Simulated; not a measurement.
One crystal and one scan (frozen-phonon scan) at two levels, PBE (plane waves to 420 eV, PAW, scalar-relativistic) and PBEsol (plane waves to 420 eV, PAW, scalar-relativistic), each from its own relaxed cell and on its own mesh. The cell shown is that of PBE.

YN (rock salt)

```
YN
1.0
    0.00000     4.90583     4.90583
    2.45292     0.00000     2.45292
    2.45292     2.45292     0.00000
Y N
2 2
Direct
  0.00000   0.00000   0.00000
  0.50000   0.00000   0.00000
  0.25000   0.50000   0.50000
  0.75000   0.50000   0.50000
```

The atoms are displaced by Q × the pattern below (from a DFPT mode at L = (0.5, 0.0, 0.0), largest move 1; Q in Å), at fixed cell. It is one choice among 2 degenerate patterns. (q is in reciprocal vectors of the primitive cell; the cell shown is doubled to hold the pattern.)

```csv
atom,x,y,z
N3,-0.285,0.520,-0.805
N4,0.285,-0.520,0.805
```

Atoms not listed stay in place.

The relaxation of YN began in P3_121 and ended in this group. YN is run without spin polarisation. YN was relaxed with its symmetry unable to fall. Both scans cover Q from -0.100 to 0.100 Å.

ΔE (meV/cell), each from the undisplaced structure of its own level:

```json
[
 {"Q (Å)": "-0.100", "PBE": "69.3", "PBEsol": "75.2"},
 {"Q (Å)": "-0.083", "PBE": "48.1", "PBEsol": "52.2"},
 {"Q (Å)": "-0.067", "PBE": "30.7", "PBEsol": "33.4"},
 {"Q (Å)": "-0.050", "PBE": "17.3", "PBEsol": "withheld"},
 {"Q (Å)": "-0.033", "PBE": "7.7", "PBEsol": "8.3"},
 {"Q (Å)": "-0.017", "PBE": "1.9", "PBEsol": "2.1"},
 {"Q (Å)": "0.000", "PBE": "0.0", "PBEsol": "0.0"},
 {"Q (Å)": "0.017", "PBE": "1.9", "PBEsol": "2.1"},
 {"Q (Å)": "0.033", "PBE": "7.7", "PBEsol": "8.3"},
 {"Q (Å)": "0.050", "PBE": "17.3", "PBEsol": "withheld"},
 {"Q (Å)": "0.067", "PBE": "30.7", "PBEsol": "33.4"},
 {"Q (Å)": "0.083", "PBE": "48.1", "PBEsol": "52.2"},
 {"Q (Å)": "0.100", "PBE": "69.3", "PBEsol": "75.2"}
]
```

Question: Estimate the PBEsol value at 0.050 from the PBE value there and the ratio of the two levels in the two nearest given rows on that side of the minimum.

Answer: At 0.067 and 0.033 the ratio PBEsol/PBE averages 1.083, which gives 1.083 × 17.3 = 18.7 meV/cell. The calculation gives 18.8 meV/cell, +8.7 % against PBE.

(For displaced atoms, the force is minus the slope of the energy, and its curvature is a force constant, which sets phonon frequencies.)
